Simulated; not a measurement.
Input

```yaml
crystal:
  lattice:
    - [14.0, 0.0, 0.0]
    - [0.0, 14.4, 0.0]
    - [0.0, 0.0, 14.8]
  atoms:
    - { symbol: Cm, position: [0.5, 0.5, 0.5], spin: 8.0 }
  symmetry: { detect: false, time_reversal: true }
hamiltonian:
  xc: blyp
  pseudopotentials:
    kind: paw
    paw:
      Cm: "pseudopotentials/Cm.paw"
basis:
  ecutwfc: 420
  fft_grid_basis: typed
kpoints:
  mp_grid: { grid: [1, 1, 1], shift: [0, 0, 0] }
magnetization:
  spin_polarized: true
scf:
  occupations: { method: fermi_dirac, width: 0.01 }
```

and its output:

```
Engine: dft, aarch64-unknown-linux-gnu
Pseudopotentials: kind: paw
Pseudopotential: Cm, paw, valence charge 18, recommended cutoff 420 eV (normal) 
Functional definition: BLYP
  parameter beta = 0.0042
  parameter a = 0.04918
  parameter b = 0.132
  parameter c = 0.2533
  parameter d = 0.349
  exchange = b88_x(beta = beta)
  correlation = lyp_c(a = a, b = b, c = c, d = d)
Crystal: 1 atoms, lattice volume = 2983.680 Å³
Basis set: ecut = 420 eV, 58327 PW (Γ), exchange–correlation on 192×200×200 points (8 copies of the dense FFT grid, shifted against one another)
Bands: 17, of which v1, the nominal top of the filled ones, is band 9 counted from 1 (8 counted from 0)
Symmetry: 1 space group operations
k-points: 1
Non-local potential: Cm, projectors of the file, l = 0: 3, l = 1: 2, l = 2: 2, l = 3: 3
PAW form: soft (Blöchl's): semilocal exchange-correlation on the pseudo side does not see the compensation charge
PAW frozen core: Cm, regenerated for the run's functional, and the local potential with it (the file was generated under x = pbe(κ = 0.804, μ = 0.2195149727645171), c = pbe(β = 0.06672455060314922))
PAW one-centre angular grid: Cm, 590 points (default); XC on 64 Gauss nodes
Initial density: superposition of atomic densities (neutral atoms: chi_scale 0, normalization atom)
Starting moments: Σ|m| = 8 μB on 1 of 1 site
Initial wavefunctions: pseudopotential atomic-orbital guess
Functional: x = b88, c = lyp
iter 1 solved again at ethr=1.30e-3 eV; its pass at ethr=3.10e-3 eV (dr2=2.33e-1 eV) is discarded
SCF iter   1: F=—  HF=-16225.926030 eV  |F-HF|=—  |Δ(HF+E_count)|=         —  Δρ=1.48e-3 (↑1.48e-3 ↓1.47e-3)  dr2=2.34e-1  dr2_m=6.41e-3  M=7.452 μB ∫|m|=7.452 μB  β_m=0.30  ethr=1.30e-3  ⟨swp⟩=1.0  Hψ=425  notcnv=0
Mixer restart at iter 1: flushing history
automatic band count: the SCF goes on with 21 bands, as 17 were too few: the levels above may hold too much charge
spin=Collinear: Resta preconditioning applied to the charge; magnetization (m = ρ↑ − ρ↓) channel mixes plain (no charge-response kernel on spin).
SCF iter   2: F=—  HF=-16226.032291 eV  |F-HF|=—  |Δ(HF+E_count)|=   1.06e-1  Δρ=1.11e-3 (↑4.15e-4 ↓1.11e-3)  dr2=4.36e-2  dr2_m=8.24e-3  M=7.410 μB ∫|m|=7.410 μB  β_m=0.41  ethr=1.30e-3  ⟨swp⟩=3.5  Hψ=83  notcnv=0
SCF iter   3: F=—  HF=-16226.166271 eV  |F-HF|=—  |Δ(HF+E_count)|=   1.34e-1  Δρ=1.14e-3 (↑4.98e-4 ↓1.14e-3)  dr2=1.80e-2  dr2_m=1.60e-2  M=7.276 μB ∫|m|=7.277 μB  β_m=0.71  ethr=2.42e-4  ⟨swp⟩=3.0  Hψ=103  notcnv=0
SCF iter   4: F=—  HF=-16226.223393 eV  |F-HF|=—  |Δ(HF+E_count)|=   5.71e-2  Δρ=1.25e-3 (↑6.19e-4 ↓1.25e-3)  dr2=3.38e-2  dr2_m=1.80e-2  M=7.186 μB ∫|m|=7.188 μB  β_m=0.77  ethr=1.00e-4  ⟨swp⟩=1.5  Hψ=47  notcnv=0
SCF iter   5: F=—  HF=-16226.341571 eV  |F-HF|=—  |Δ(HF+E_count)|=         —  Δρ=1.51e-3 (↑4.72e-4 ↓1.51e-3)  dr2=2.60e-2  dr2_m=2.23e-2  M=7.071 μB ∫|m|=7.085 μB  β_m=0.85  ethr=1.00e-4  ⟨swp⟩=3.5  Hψ=89  notcnv=0
Mixer restart at iter 5: flushing history
SCF iter   6: F=—  HF=-16226.469461 eV  |F-HF|=—  |Δ(HF+E_count)|=   1.28e-1  Δρ=1.31e-3 (↑8.77e-4 ↓1.31e-3)  dr2=2.74e-2  dr2_m=2.30e-2  M=6.931 μB ∫|m|=6.952 μB  β_m=0.93  ethr=1.00e-4  ⟨swp⟩=4.0  Hψ=111  notcnv=0
SCF iter   7: F=—  HF=-16226.533067 eV  |F-HF|=—  |Δ(HF+E_count)|=   6.36e-2  Δρ=1.09e-3 (↑5.10e-4 ↓1.09e-3)  dr2=3.44e-2  dr2_m=1.17e-2  M=6.786 μB ∫|m|=6.806 μB  β_m=0.28  ethr=1.00e-4  ⟨swp⟩=3.5  Hψ=86  notcnv=0
SCF iter   8: F=—  HF=-16226.588085 eV  |F-HF|=—  |Δ(HF+E_count)|=   5.50e-2  Δρ=8.08e-4 (↑4.43e-4 ↓8.08e-4)  dr2=6.68e-3  dr2_m=9.78e-3  M=6.680 μB ∫|m|=6.710 μB  β_m=0.85  ethr=1.00e-4  ⟨swp⟩=4.0  Hψ=110  notcnv=0
SCF iter   9: F=—  HF=-16226.674261 eV  |F-HF|=—  |Δ(HF+E_count)|=   8.62e-2  Δρ=5.13e-4 (↑5.13e-4 ↓5.05e-4)  dr2=1.16e-2  dr2_m=5.01e-3  M=6.425 μB ∫|m|=6.466 μB  β_m=0.92  ethr=3.71e-5  ⟨swp⟩=6.0  Hψ=139  notcnv=0  defer=4
SCF iter  10: F=—  HF=-16226.714201 eV  |F-HF|=—  |Δ(HF+E_count)|=         —  Δρ=4.76e-4 (↑4.76e-4 ↓4.36e-4)  dr2=1.81e-2  dr2_m=1.74e-3  M=6.196 μB ∫|m|=6.243 μB  β_m=0.92  ethr=3.71e-5  ⟨swp⟩=4.0  Hψ=114  notcnv=0  defer=4
Mixer restart at iter 10: flushing history
SCF iter  11: F=—  HF=-16226.733795 eV  |F-HF|=—  |Δ(HF+E_count)|=   1.96e-2  Δρ=7.26e-4 (↑7.26e-4 ↓1.61e-4)  dr2=2.13e-2  dr2_m=2.83e-3  M=6.174 μB ∫|m|=6.215 μB  β_m=0.72  ethr=3.71e-5  ⟨swp⟩=5.5  Hψ=127  notcnv=0  defer=4
SCF iter  12: F=—  HF=-16226.722275 eV  |F-HF|=—  |Δ(HF+E_count)|=   1.15e-2  Δρ=2.59e-4 (↑1.27e-4 ↓2.59e-4)  dr2=2.82e-3  dr2_m=4.82e-4  M=6.157 μB ∫|m|=6.200 μB  β_m=0.83  ethr=3.71e-5  ⟨swp⟩=4.0  Hψ=116  notcnv=0  defer=7
SCF iter  13: F=—  HF=-16226.727140 eV  |F-HF|=—  |Δ(HF+E_count)|=   4.87e-3  Δρ=1.69e-4 (↑1.01e-4 ↓1.69e-4)  dr2=1.17e-3  dr2_m=3.31e-4  M=6.116 μB ∫|m|=6.158 μB  β_m=0.83  ethr=1.57e-5  ⟨swp⟩=3.5  Hψ=88  notcnv=0  defer=7
SCF iter  14: F=—  HF=-16226.731384 eV  |F-HF|=—  |Δ(HF+E_count)|=   4.24e-3  Δρ=1.47e-4 (↑1.47e-4 ↓1.39e-4)  dr2=3.45e-3  dr2_m=2.07e-4  M=6.066 μB ∫|m|=6.112 μB  β_m=0.59  ethr=6.50e-6  ⟨swp⟩=4.0  Hψ=100  notcnv=0  defer=7
SCF iter  15: F=—  HF=-16226.732223 eV  |F-HF|=—  |Δ(HF+E_count)|=   8.38e-4  Δρ=5.67e-5 (↑5.67e-5 ↓3.88e-5)  dr2=1.28e-4  dr2_m=4.69e-5  M=6.022 μB ∫|m|=6.075 μB  β_m=0.67  ethr=6.50e-6  ⟨swp⟩=3.5  Hψ=101  notcnv=0  defer=7
SCF iter  16: F=—  HF=-16226.732399 eV  |F-HF|=—  |Δ(HF+E_count)|=   1.77e-4  Δρ=3.45e-5 (↑3.45e-5 ↓1.16e-5)  dr2=3.03e-5  dr2_m=1.33e-5  M=6.013 μB ∫|m|=6.067 μB  β_m=0.83  ethr=7.09e-7  ⟨swp⟩=2.5  Hψ=73  notcnv=0  defer=7
SCF iter  17: F=—  HF=-16226.732422 eV  |F-HF|=—  |Δ(HF+E_count)|=   2.22e-5  Δρ=1.32e-5 (↑1.32e-5 ↓6.35e-6)  dr2=3.77e-6  dr2_m=2.32e-6  M=6.012 μB ∫|m|=6.066 μB  β_m=0.91  ethr=1.68e-7  ⟨swp⟩=2.0  Hψ=72  notcnv=0  defer=7
SCF iter  18: F=—  HF=-16226.732438 eV  |F-HF|=—  |Δ(HF+E_count)|=   1.62e-5  Δρ=5.01e-6 (↑5.01e-6 ↓4.13e-6)  dr2=4.69e-6  dr2_m=1.08e-7  M=6.012 μB ∫|m|=6.065 μB  β_m=0.69  ethr=2.10e-8  ⟨swp⟩=2.5  Hψ=70  notcnv=0  defer=6
SCF iter  19: F=—  HF=-16226.732437 eV  |F-HF|=—  |Δ(HF+E_count)|=   8.61e-7  Δρ=2.03e-6 (↑2.03e-6 ↓1.73e-6)  dr2=3.04e-7  dr2_m=6.60e-8  M=6.012 μB ∫|m|=6.066 μB  β_m=0.67  ethr=2.10e-8  ⟨swp⟩=2.0  Hψ=58  notcnv=0  defer=6
SCF iter  20: F=—  HF=-16226.732437 eV  |F-HF|=—  |Δ(HF+E_count)|=   2.69e-7  Δρ=7.30e-7 (↑6.25e-7 ↓7.30e-7)  dr2=1.18e-8  dr2_m=1.05e-8  M=6.012 μB ∫|m|=6.066 μB  β_m=0.82  ethr=1.69e-9  ⟨swp⟩=2.5  Hψ=58  notcnv=0  defer=6
SCF iter  21: F=-16226.732437 eV  HF=-16226.732437 eV  |F-HF|=4.11e-8  |Δ(HF+E_count)|=   7.50e-8  Δρ=1.41e-6 (↑4.44e-7 ↓1.41e-6)  dr2=6.54e-8  dr2_m=1.50e-8  M=6.012 μB ∫|m|=6.066 μB  ethr=6.55e-11  ⟨swp⟩=1.0  Hψ=130  notcnv=0
SCF 1 converged in 21 iterations: F = -16226.732437 eV  dr2 = 6.54e-8
iteration 21: the least curvature of the free energy that was read at this close is 0.000 (0.037 in the run's own bands): near zero (its residual is 0.006), and the free energy falls along no way that was tried (none was if the reading's last walks met no value under 0.05)
SCF converged after 21 iterations
Magnetization: 6.0121 μB (12.0060 up, 5.9940 down)
Absolute magnetization: 6.0657 μB (∫|ρ↑−ρ↓|, with the PAW one-centre terms)
Spin contamination: 0.0088 ħ² per cell (⟨S²⟩ above its minimum at these occupations)
Per-site moments (μB) at R_I (Å): [(6.012273839677899, 5.775)]
Free energy (F): -16226.732437 eV
Harris-Foulkes:  -16226.732437 eV  (|F-HF|=4.11e-8)
Internal energy: -16226.731657 eV  (E = F + TS)
E sigma→0 (E₀):  -16226.732047 eV
Entropy (-TS):   -0.000780 eV (-0.780 meV/atom)
Fermi energy:    -1.068093 eV
--- Per-component energies (eV) ---
  E_band       = -273.367100
  E_kinetic    = 345.511432
  E_local      = -4854.696492  (includes V_loc(G=0)·N_el)
  E_nonlocal   = 821.849413
  E_hartree    = 2050.365007
  E_xc         = -160.941266
  E_vxc        = -172.636087  (∫ρ·V_xc dr)
  E_paw        = -13969.430451  (= ΣΔE_a)
  E_vpaw       = -514.143465  (= ΣTr[D̂ρ^β])
  E_aug_tail   = 0.000001  (compensation charges beyond the density's cutoff)
  E_ewald      = -459.388518
  E_core_change = -0.000783  (= ΣΔE_core)
  E_smearing   = -0.000780  (= −TS)
  E_closure    = 0.000000  (closes the sum)
  Σ components = -16226.732437   (vs F -16226.732437, Δ=0.00e0)
--- Band table (eV) ---
  k-point 0 ↑: bands = ["-53.0999", "-23.6860", "-23.6860", "-23.6859", "-3.9242", "-3.9242", "-3.9242", "-3.8191", "-3.8191", "-3.8191", "-3.7075", "-3.1848", "-1.0104", "-1.0098", "-0.8933", "-0.8931", "-0.8929", "-0.6271", "-0.6232", "-0.6182", "-0.0189"]
  k-point 0 ↓: bands = ["-50.0497", "-21.5012", "-21.5012", "-21.5011", "-3.4153", "-1.1191", "-0.7736", "-0.7735", "-0.7735", "-0.5503", "-0.5456", "-0.5399", "-0.4647", "-0.4642", "-0.4638", "-0.4582", "-0.4582", "-0.4582", "-0.4080", "-0.4058", "-0.0036"]
```

Command:

```sh
dft run input.yaml --threads 4 --pin off --max-ram 8192MiB --backend cpu --events-out ev --progress --plain --runs-dir out
```

On 4 threads of Arm Neoverse V1 (shared host) this took about 30 s of wall time and 110 s of CPU time, with 1.8 GiB at the peak.

The f occupation was not exhaustively searched.
